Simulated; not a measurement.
Settings compared: Sn3H

Launch command:

```bash
dft run input.yaml --threads 1 --pin off --max-ram 2560MiB --backend cpu --events-out ev --progress --plain --runs-dir out
```

input.yaml:

```yaml
crystal:
  lattice:
    - [4.931159, 0.0, 0.0]
    - [-2.465579, 4.270512, 0.0]
    - [0.0, 0.0, 8.742784]
  atoms:
    - { symbol: H, position: [0.3333, 0.6667, 0.25] }
    - { symbol: H, position: [0.6666, 0.3333, 0.75] }
    - { symbol: Sn, position: [0.0, 0.0, 0.25] }
    - { symbol: Sn, position: [0.0, 0.0, 0.75] }
    - { symbol: Sn, position: [0.3333, 0.6667, 0.5833] }
    - { symbol: Sn, position: [0.6666, 0.3333, 0.0833] }
    - { symbol: Sn, position: [0.3333, 0.6667, 0.9167] }
    - { symbol: Sn, position: [0.6667, 0.3334, 0.4167] }
  symmetry: { tolerance: 0.0003 }
kpoints:
  mp_grid: { grid: [4, 4, 2], shift: [0, 0, 0] }
magnetization:
  spin_polarized: false
scf:
  occupations: { method: fermi_dirac, width: 0.0577 }
hamiltonian:
  pseudopotentials: { kind: paw }
  xc: pbesol
basis:
  ecutwfc: 420
output:
  forces: true
  stress: true
  eigenvalues: true
```

Origin of the cell: a known structure type with other elements, at an estimated volume, so it need not be a known compound.

Output of this run (shortened):

```
Warning: the atoms were moved onto the symmetric positions of the space group found under crystal.symmetry.tolerance 3.0e-4 (fractional; no operation is sought that the atoms, as they stand i […]
Pseudopotentials: kind: paw
Pseudopotential: H, paw, valence charge 1, recommended cutoff 420 eV (normal), H.paw
Pseudopotential: Sn, paw, valence charge 14, recommended cutoff 420 eV (normal), Sn.paw
Functional definition: PBEsol
  exchange = pbesol_x
  correlation = pbesol_c
Crystal: 8 atoms, lattice volume = 184.111 Å³
Basis set: ecut = 420 eV, 3611 PW (Γ), exchange–correlation on 72×72×120 points (8 copies of the dense FFT grid, shifted against one another)
Bands: 52, of which v1, the nominal top of the filled ones, is band 43 counted from 1 (42 counted from 0)
Symmetry: 24 space group operations
Space group: P63/mmc (ITA 194), of the structure as read, at distance tolerance 1.7e-3 Å
k-points: 8 of 32
[… 4 lines left out …]
Initial density: superposition of atomic densities (neutral atoms: chi_scale 0, normalization atom), corrected by the library's trained network
Functional: x = pbesol(κ = 0.804, μ = 0.123457), c = pbesol(β = 0.046)
SCF iter   1: F=—  HF=-35726.729519 eV  Δρ=7.26e-3  dr2=1.46e-1  defer=3
SCF iter   2: F=—  HF=-35726.694612 eV  Δρ=2.86e-3  dr2=2.78e-2  defer=6
SCF iter   3: F=—  HF=-35726.687457 eV  Δρ=9.27e-4  dr2=1.88e-3  defer=6
SCF iter   4: F=—  HF=-35726.687146 eV  Δρ=3.73e-4  dr2=3.54e-4  defer=6
SCF iter   5: F=—  HF=-35726.686986 eV  Δρ=1.26e-4  dr2=3.62e-5  defer=6
SCF iter   6: F=—  HF=-35726.686959 eV  Δρ=4.52e-5  dr2=3.78e-6  defer=6
SCF iter   7: F=—  HF=-35726.686957 eV  Δρ=1.29e-5  dr2=3.06e-7  defer=6
SCF iter   8: F=-35726.686957 eV  HF=-35726.686957 eV  Δρ=3.64e-6  dr2=1.72e-8
SCF 1 converged in 8 iterations: F = -35726.686957 eV  dr2 = 1.72e-8
SCF converged after 8 iterations
Free energy (F): -35726.686957 eV
Harris-Foulkes:  -35726.686957 eV  (|F-HF|=1.63e-8)
Internal energy: -35726.631406 eV  (E = F + TS)
E sigma→0 (E₀):  -35726.659182 eV
Entropy (-TS):   -0.055551 eV (-6.944 meV/atom)
Fermi energy:    9.145583 eV
--- Per-component energies (eV) ---
  E_band       = -618.850905
  E_kinetic    = 1138.085105
  E_local      = -5646.170323  (includes V_loc(G=0)·N_el)
  E_nonlocal   = -182.509060
  E_hartree    = 3395.332754
  E_xc         = -2290.480555
  E_vxc        = -600.327301  (∫ρ·V_xc dr)
  E_paw        = -24384.819324  (= ΣΔE_a)
  E_vpaw       = -2118.581799  (= ΣTr[D̂ρ^β])
  E_aug_tail   = -0.001794  (compensation charges beyond the density's cutoff)
  E_ewald      = -7757.777249
  E_core_change = 1.709039  (= ΣΔE_core)
  E_smearing   = -0.055551  (= −TS)
  Σ components = -35726.686957   (vs F -35726.686957, Δ=0.00e0)
--- Forces (eV/Å), atoms counted from 1 ---
  atom   1  H     -0.000000    -0.000000    -0.000000
  atom   2  H      0.000000     0.000000     0.000000
  atom   3  Sn     0.000000    -0.000000    -0.000000
  atom   4  Sn     0.000000     0.000000     0.000000
  atom   5  Sn     0.000000     0.000000    -1.126856
  atom   6  Sn    -0.000000    -0.000000    -1.126856
  atom   7  Sn     0.000000     0.000000     1.126856
  atom   8  Sn    -0.000000    -0.000000     1.126856
  max |Σ_I F_I| component: 9.83e-18 eV/Å
--- Stress (GPa, compression-positive) ---
       -6.090351       0.000000      -0.000000
        0.000000      -6.090351      -0.000000
       -0.000000      -0.000000       0.945559
  P = ⅓ Tr σ = -3.7450 GPa (-37.450 kbar)
```

The same input was run again with these changes:

1. `kpoints.mp_grid.shift` [0, 0, 0] → [0.5, 0.5, 0.5]; `crystal.symmetry` { tolerance: 0.0003 } → { detect: false }; `scf.mixing.algorithm` default → broyden; `scf.mixing.beta` default → 0.3
2. `basis.ecutrho_ratio` default → 9
3. `hamiltonian.xc` pbesol → rpbe
4. `scf.max_iter` default → 5

```json
{"run": "base", "end": "converged", "SCF iterations": "8", "P (GPa)": "-3.75", "max force component (eV/Å)": "1.127", "moment (μB)": "–", "ΔE(σ→0) (meV/atom)": "0"}
{"run": "1", "end": "converged", "SCF iterations": "9", "P (GPa)": "-3.36", "max force component (eV/Å)": "0.891", "moment (μB)": "–", "ΔE(σ→0) (meV/atom)": "-35.87"}
{"run": "2", "end": "converged", "SCF iterations": "8", "P (GPa)": "-3.75", "max force component (eV/Å)": "1.127", "moment (μB)": "–", "ΔE(σ→0) (meV/atom)": "0.00"}
{"run": "3", "end": "converged", "SCF iterations": "7", "P (GPa)": "0.19", "max force component (eV/Å)": "1.229", "moment (μB)": "–", "ΔE(σ→0) (meV/atom)": "–"}
{"run": "4", "end": "SCF not converged", "SCF iterations": "5", "P (GPa)": "–", "max force component (eV/Å)": "–", "moment (μB)": "–", "ΔE(σ→0) (meV/atom)": "–"}
```

Energies are compared only where functional, datasets, charge and starting cell are the same.

Caveats of the base run: the k mesh is coarse if the cell is a metal.

Run 3: forces of this functional can be a tenth off on datasets made under PBE.

Time of the base run: 3.3 s on 1 thread of Intel(R) Xeon(R) 6975P-C (Granite Rapids), on a shared host, peak memory 0.48 GiB, from the program's own first density.
